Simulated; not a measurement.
Here is the system:

AlN:
Space group Pm-3m (No. 221); a = b = c = 2.5934 Å, α = β = γ = 90.00°

```csv
atom,site,symmetry,x,y,z
Al,1a,m-3m,0.0000,0.0000,0.0000
N,1b,m-3m,0.5000,0.5000,0.5000
```

This is the PBEsol-relaxed structure.

Q: All from the unnamed program at the PBEsol level (PAW), unless another level is named. Predict the electronic character.

A: metallic (no gap).

Q: Give the formation energy from the elements (no fitted shifts).

A: 19 kJ/mol of atoms.

Q: What about the density of states at the Fermi level?

A: 0.25 states/eV per atom (mean over ±0.08 eV).

The cell is a constructed one: a structure type filled with these elements; neither database checked (COD, Materials Project) lists it. It is not the phase usual at ambient conditions (space group No. 186, 216). Symmetry was held in the PBEsol relaxation. At this level the phase is dynamically unstable (imaginary phonons). The references are the lowest solids computed at this level, not always the standard phases (solids in place of the gases).

Potentials: the earlier of the program's two PAW sets. The files were generated under PBE; for other functionals the program regenerates the frozen cores, and for LDA and PBEsol the local potential too.
